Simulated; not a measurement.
A relaxation computed with an electronic-structure code, from input to last step.

```yaml
crystal:
  lattice:
    - [5.4701658806, 0.0, 0.0]
    - [-2.7350829403, 4.7373026155, 0.0]
    - [0.0, 0.0, 2.8039588307]
  atoms:
    - { symbol: Ir, position: [0.0, 0.5, 0.0] }
    - { symbol: Ir, position: [0.5, 0.5, 0.0] }
    - { symbol: Ir, position: [0.5, 0.0, 0.0] }
    - { symbol: C, position: [0.6666666667, 0.3333333333, 0.5] }
    - { symbol: C, position: [0.3333333333, 0.6666666667, 0.5] }
    - { symbol: C, position: [0.0, 0.0, 0.0] }
basis:
  ecutwfc: 420
kpoints:
  mp_grid: { grid: [6, 6, 12] }
hamiltonian:
  xc: pbe
scf:
  occupations: { method: gaussian, width: 0.1 }
output:
  forces: true
  stress: true
  eigenvalues: true
relax:
  adjacent_minimum: "off"
  f_tol: 0.01
  max_steps: 60
  cell: { stress_tol: 0.1 }
```

```bash
dft run input.yaml --threads 1 --pin off --max-ram 2560MiB --backend cpu --events-out ev --progress --plain --runs-dir out
```

Method: DFT PBE, scalar-relativistic, plane waves, PAW.

Of 4 frames 3 are shown, positions in Å and forces in eV/Å; the SCF threshold varies from step to step. Steps run on the plane waves of an earlier cell, with a Pulay correction in the pressure. The basis is chosen afresh for the last frame, the zero of the energies, and at times for earlier ones too; energy and pressure step there, also at an unchanged geometry.

```xyz
6
Lattice="5.4702 0.0000 0.0000 -2.7351 4.7373 0.0000 0.0000 0.0000 2.8040" Properties=species:S:1:pos:R:3:forces:R:3 pbc="T T T" step=1 free_energy_over_end_meV_per_atom=0.03 pressure_GPa=0.35
Ir   -1.3675    2.3687    0.0000    0.0000    0.0000    0.0000
Ir    1.3675    2.3687    0.0000    0.0000    0.0000    0.0000
Ir    2.7351    0.0000    0.0000    0.0000    0.0000    0.0000
C     2.7351    1.5791    1.4020    0.0000    0.0000    0.0000
C     0.0000    3.1582    1.4020    0.0000    0.0000    0.0000
C     0.0000    0.0000    0.0000    0.0000    0.0000    0.0000
6
Lattice="5.4768 0.0000 0.0000 -2.7384 4.7431 0.0000 0.0000 0.0000 2.8026" Properties=species:S:1:pos:R:3:forces:R:3 pbc="T T T" step=2 free_energy_over_end_meV_per_atom=0.04 pressure_GPa=-0.14
Ir   -1.3692    2.3715    0.0000    0.0000    0.0000    0.0000
Ir    1.3692    2.3715    0.0000    0.0000    0.0000    0.0000
Ir    2.7384    0.0000    0.0000    0.0000    0.0000    0.0000
C     2.7384    1.5810    1.4013    0.0000    0.0000    0.0000
C     0.0000    3.1621    1.4013    0.0000    0.0000    0.0000
C     0.0000    0.0000    0.0000    0.0000    0.0000    0.0000
6
Lattice="5.4757 0.0000 0.0000 -2.7379 4.7421 0.0000 0.0000 0.0000 2.8024" Properties=species:S:1:pos:R:3:forces:R:3 pbc="T T T" step=4 free_energy_over_end_meV_per_atom=0.00 pressure_GPa=-0.01
Ir   -1.3689    2.3711    0.0000    0.0000    0.0000    0.0000
Ir    1.3689    2.3711    0.0000    0.0000    0.0000    0.0000
Ir    2.7379    0.0000    0.0000    0.0000    0.0000    0.0000
C     2.7379    1.5807    1.4012    0.0000    0.0000    0.0000
C     0.0000    3.1614    1.4012    0.0000    0.0000    0.0000
C     0.0000    0.0000    0.0000    0.0000    0.0000    0.0000
```

Time: 14 s on 1 thread of Intel(R) Xeon(R) 6975P-C (Granite Rapids), with other jobs on the host, peak memory 0.47 GiB.

Spin–orbit coupling is left out, which can shift energies with elements as heavy as these.